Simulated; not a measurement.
A starting guess for AlRu$_{2}$C:

```
CELL_PARAMETERS angstrom
      2.88510     0.00000     0.00000
     -1.44255     2.49857     0.00000
      0.00000     0.00000    12.86900
ATOMIC_POSITIONS crystal
  Al 0.66667 0.33333 0.25000
  Al 0.33333 0.66667 0.75000
  Ru 0.33333 0.66667 0.41494
  Ru 0.66667 0.33333 0.58506
  Ru 0.66667 0.33333 0.91494
  Ru 0.33333 0.66667 0.08506
  C  0.00000 0.00000 0.50000
  C  0.00000 0.00000 0.00000
```

Problem. What pressure and largest force component does plane-wave PAW r²SCAN find here?

Solution. 24.9 GPa and 3.06 eV/Å.

Problem. Cell and atoms are relaxed under the start's symmetry. What changes?

Solution. The volume grows by 3.0 % and the energy changes by -130 meV/atom; space group P6_3/mmc. Structure at the end of this first relaxation, on a coarse k-mesh:
```
CELL_PARAMETERS angstrom
      2.86944     0.00000     0.00000
     -1.43472     2.48500     0.00000
      0.00000     0.00000    13.40290
ATOMIC_POSITIONS crystal
  Al 0.66667 0.33333 0.25000
  Al 0.33333 0.66667 0.75000
  Ru 0.33333 0.66667 0.40373
  Ru 0.66667 0.33333 0.59627
  Ru 0.66667 0.33333 0.90373
  Ru 0.33333 0.66667 0.09627
  C  0.00000 0.00000 0.50000
  C  0.00000 0.00000 0.00000
```

The start of the workflow was typed in or built on a structure type; neither database checked (COD, Materials Project) lists it. Whether it is the stable phase at ambient conditions was not checked. The cell was relaxed with r²SCAN under the symmetry of its start; whether a distortion lowers the energy is not shown. No spin polarisation was allowed.

Potentials: the later of the program's two PAW sets.
